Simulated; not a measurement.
K₂Se:
```
K2Se
1.0
    0.00000     3.80556     3.80556
    3.80556     0.00000     3.80556
    3.80556     3.80556     0.00000
K Se
2 1
Direct
  0.25000   0.25000   0.25000
  0.75000   0.75000   0.75000
  0.00000   0.00000   0.00000
```

Cartesian axes are those of the cell as given.

Give the high-frequency dielectric tensor and the Born effective charge tensors of the independent atoms from DFPT, DFT-PBEsol with PAW potentials.


ε∞:
```
3.36  0.00  0.00
0.00  3.36  0.00
0.00  0.00  3.36
```
Z* of atom 1 (K), rows: field, columns: displacement, in e:
```
0.95  0.00  0.00
0.00  0.95  0.00
0.00  0.00  0.95
```
Z* of atom 3 (Se), rows: field, columns: displacement, in e:
```
-1.91   0.00   0.00
 0.00  -1.91   0.00
 0.00   0.00  -1.91
```

Static charges for comparison (Bader): K1 +0.74, Se3 -1.49 e. Born charges measure polarisation by displacement and can exceed these by far.

Space group Fm-3m (anti-fluorite). The first step of the workflow began from a Materials Project structure, measured or hypothetical; the Crystallography Open Database files this formula in space group No. 225, but the cells were not matched. Whether it is the stable phase at ambient conditions was not checked. Symmetry was held in the PBEsol relaxation; whether a distortion lowers the energy is not shown. Spin–orbit coupling is left out wherever it is not named.

Potentials: the later of the program's two PAW sets.
